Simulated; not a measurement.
ZrN (rock salt)

```
ZrN
1.0
    0.00000     2.29309     2.29309
    2.29309     0.00000     2.29309
    2.29309     2.29309     0.00000
N Zr
1 1
Direct
  0.00000   0.00000   0.00000
  0.50000   0.50000   0.50000
```

The slice is a {110} plane (indices of the conventional cell) through the point (0.000, 0.000, 0.000) (fractional), spanned by u = [100] and v = [1 -1 -1] in vectors of this cell: u (3.24 Å) and v (4.59 Å, at 90° to u). It covers one period; positions are fractions (u, v).

All values below come from r2SCAN (plane waves to 500 eV, PAW, scalar-relativistic). k mesh 17×17×17. Near the nuclei the fields are pseudised (PAW); where an atom keeps semicore shells as valence, they peak there. ZrN is run without spin polarisation. ZrN was relaxed with its symmetry unable to fall.

Three fields on this plane, each scaled to ten steps between its own extremes (0 low, 9 high; the total valence density on a logarithmic scale, the potential cut 8 eV below its top; x marks points blanked near nuclei; v = 0 in the bottom row):

Map A
```
|xxxxxxxx88877888xxxxxxx|
|xxxxxxx9988778899xxxxxx|
|xxxxxxx9998888999xxxxxx|
|xxxxxx999988889999xxxxx|
|xxxxx99999999999999xxxx|
|xxxx8899999999999998xxx|
|44457789999999999877654|
|00124578899999988754210|
|00000246789999876420000|
|xxxx0014689999864100xxx|
|xxxxx00257899875200xxxx|
|xxxxxx003678876300xxxxx|
|xxxxxxx0157887510xxxxxx|
|xxxxxxx0046776400xxxxxx|
|xxxxxxxx03677630xxxxxxx|
|xxxxxxxx03677630xxxxxxx|
|xxxxxxxx03677630xxxxxxx|
|xxxxxxx0046776400xxxxxx|
|xxxxxxx0157887510xxxxxx|
|xxxxxx003678876300xxxxx|
|xxxxx00257899875200xxxx|
|xxxx0014689999864100xxx|
|00000246789999876420000|
|00124578899999988754210|
|44567789999999999877544|
|xxxx8999999999999988xxx|
|xxxxx99999999999999xxxx|
|xxxxxx999988889999xxxxx|
|xxxxxxx9998888999xxxxxx|
|xxxxxxx9988778899xxxxxx|
|xxxxxxxx88877888xxxxxxx|
|xxxxxxxx88777788xxxxxxx|
```

Map B
```
|xxxxxxxx53222235xxxxxxx|
|xxxxxxx7532112357xxxxxx|
|xxxxxxx6432112346xxxxxx|
|xxxxxx753211112357xxxxx|
|xxxxx76421100112467xxxx|
|xxxx7643210000123467xxx|
|88776432100000012346788|
|87765421100000011245677|
|99876431100000011346789|
|xxxx8642100000012468xxx|
|xxxxx96421000012469xxxx|
|xxxxxx853111111358xxxxx|
|xxxxxxx7421111247xxxxxx|
|xxxxxxx8532112358xxxxxx|
|xxxxxxxx53222235xxxxxxx|
|xxxxxxxx63222236xxxxxxx|
|xxxxxxxx53222235xxxxxxx|
|xxxxxxx8532112358xxxxxx|
|xxxxxxx7421111247xxxxxx|
|xxxxxx853111111358xxxxx|
|xxxxx96421000012469xxxx|
|xxxx8642100000012468xxx|
|99876431100000011346789|
|87765421100000011245677|
|88876432100000012346778|
|xxxx7643210000123467xxx|
|xxxxx76421100112467xxxx|
|xxxxxx753211112357xxxxx|
|xxxxxxx6432112346xxxxxx|
|xxxxxxx7532112357xxxxxx|
|xxxxxxxx53222235xxxxxxx|
|xxxxxxxx54222245xxxxxxx|
```

Map C
```
|xxxxxxxx63100136xxxxxxx|
|xxxxxxx9631001369xxxxxx|
|xxxxxxx8531001358xxxxxx|
|xxxxxx975211112579xxxxx|
|xxxxx98642111124689xxxx|
|xxxx8754321111234578xxx|
|44443332211111122333444|
|11000001111111111000001|
|22110000001111000000112|
|xxxx2100001111000013xxx|
|xxxxx41000011000014xxxx|
|xxxxxx410000000014xxxxx|
|xxxxxxx2000000002xxxxxx|
|xxxxxxx3000000003xxxxxx|
|xxxxxxxx00000000xxxxxxx|
|xxxxxxxx00000000xxxxxxx|
|xxxxxxxx00000000xxxxxxx|
|xxxxxxx3000000003xxxxxx|
|xxxxxxx2000000002xxxxxx|
|xxxxxx410000000014xxxxx|
|xxxxx41000011000014xxxx|
|xxxx3100001111000012xxx|
|22110000001111000000112|
|11000001111111111000001|
|44443332211111122333444|
|xxxx8754321111234578xxx|
|xxxxx98642111124689xxxx|
|xxxxxx975211112579xxxxx|
|xxxxxxx8531001358xxxxxx|
|xxxxxxx9631001369xxxxxx|
|xxxxxxxx63100136xxxxxxx|
|xxxxxxxx63100136xxxxxxx|
```

Problem. Assign the maps to these fields: electron localisation function (ELF); valence electron density; electrostatic potential energy of an electron, from the cell's mean.

Solution. A is the electrostatic potential energy of an electron, from the cell's mean; B is the valence electron density; C is the electron localisation function (ELF).
